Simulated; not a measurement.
**fluorite-structured CmF2**

The computed numbers are results of PBE+U (U_eff = 4 eV on Cm 5f), scalar-relativistic (collinear spin) in a plane-wave PAW code at 420 eV, Γ-centred 10×10×10 mesh, 0.05 eV Gaussian smearing. The datasets are the program's generated set soft_2.

Space group Fm-3m (No. 225). a = 5.860 Å, b = 5.860 Å, c = 5.860 Å, α = 90.00°, β = 90.00°, γ = 90.00°
| atom | site | symmetry | x | y | z |
| --- | --- | --- | --- | --- | --- |
| Cm | 4a | m-3m | 0.0000 | 0.0000 | 0.0000 |
| F | 8c | -43m | 0.2500 | 0.7500 | 0.7500 |

This is a trial structure made by placing the elements on a prototype's sites, so it needn't be the stable form.

Magnetic state: ferromagnetic, site spin moments Cm 6.77; F 0.07 μB.

Which orbitals carry the states at the Fermi level, and how many states are there?

Within 0.1 eV of it: Cm 5f 58 %, Cm 6d 30 % (shares among the projected shells). The Fermi level sits on a steep edge: the density of states is 0.4, 0.4 and 3.3 states/eV per cell at −0.1, 0 and +0.1 eV.

Density of states (tetrahedra, averaged over 0.5 eV; states/eV per cell of 3 atoms; energy in eV from the Fermi level; projections on Löwdin-orthogonalised atomic orbitals, summed over sites):

```csv
E,total,Cm 5f down,Cm 5f up,Cm 6d down,Cm 6d up,F 2p
-7.60,10.7,0.0,7.5,0.0,0.0,3.1
-7.10,4.6,0.0,3.0,0.0,0.0,1.6
-6.60,1.3,0.0,0.7,0.0,0.0,0.6
-6.10,0.0,0.0,0.0,0.0,0.0,0.0
-5.60,0.0,0.0,0.0,0.0,0.0,0.0
-5.10,0.0,0.0,0.0,0.0,0.0,0.0
-4.60,0.0,0.0,0.0,0.0,0.0,0.0
-4.10,0.0,0.0,0.0,0.0,0.0,0.0
-3.60,0.0,0.0,0.0,0.0,0.0,0.0
-3.10,0.0,0.0,0.0,0.0,0.0,0.0
-2.60,0.0,0.0,0.0,0.0,0.0,0.0
-2.10,0.0,0.0,0.0,0.0,0.0,0.0
-1.60,0.1,0.0,0.0,0.0,0.0,0.0
-1.10,0.3,0.0,0.0,0.0,0.1,0.0
-0.60,1.2,0.0,0.0,0.0,0.8,0.1
-0.10,1.1,0.5,0.0,0.1,0.3,0.1
0.40,14.1,13.0,0.0,0.2,0.5,0.2
0.90,2.4,0.2,0.0,0.3,1.5,0.1
1.40,2.5,0.2,0.0,0.6,1.3,0.1
1.90,1.5,0.0,0.0,0.3,0.8,0.1
2.40,2.8,0.0,0.0,1.6,0.6,0.1
2.90,1.5,0.0,0.0,1.2,0.2,0.1
3.40,4.5,0.0,0.0,1.2,2.4,0.4
3.90,1.3,0.0,0.0,0.5,0.2,0.1
4.40,0.9,0.0,0.0,0.1,0.0,0.1
4.90,3.1,0.0,0.0,2.4,0.0,0.3
5.40,1.4,0.0,0.0,0.3,0.0,0.1
5.90,1.1,0.0,0.0,0.0,0.0,0.0
```

Spin–orbit coupling, which matters for such heavy elements, is left out. The run wasn't fully tested for a lower electronic state. Site moments are of spin, integrated over atomic spheres.

Run time: the run behind this (3 atoms in its input, 2 SCF iterations) took 60 s (wall time) on 2 threads (processor not recorded). The program was a development build.
